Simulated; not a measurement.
Q: LaSF in space group P4/nmm (No. 129; La on 2c, S on 2c, F on 2a) is relaxed with DFT-r²SCAN with PAW potentials. What lattice parameters of the conventional cell result?

A: a = 4.055 Å, c = 6.971 Å.

Q: Give the free coordinates with the occupied sites.

A: In one choice of origin and axes:

```json
[
 {"atom": "La", "site": "2c", "symmetry": "4mm", "x": "0.5000", "y": "0.0000", "z": "0.2300"},
 {"atom": "S", "site": "2c", "symmetry": "4mm", "x": "0.0000", "y": "0.5000", "z": "0.3483"},
 {"atom": "F", "site": "2a", "symmetry": "-4m2", "x": "0.0000", "y": "0.0000", "z": "0.0000"}
]
```

Q: Is it a metal or does it have a gap at this level?

A: A gap of 1.87 eV, direct.

The first step of the workflow began from a Materials Project structure, measured or hypothetical; the Crystallography Open Database files this formula in space group No. 129, but the cells were not matched. Its standing as an ambient phase is unchecked. The r²SCAN relaxation kept the symmetry of its start; its stability against distortions is not shown here. Spin–orbit coupling is left out wherever it is not named.

Potentials: the later of the program's two PAW sets.
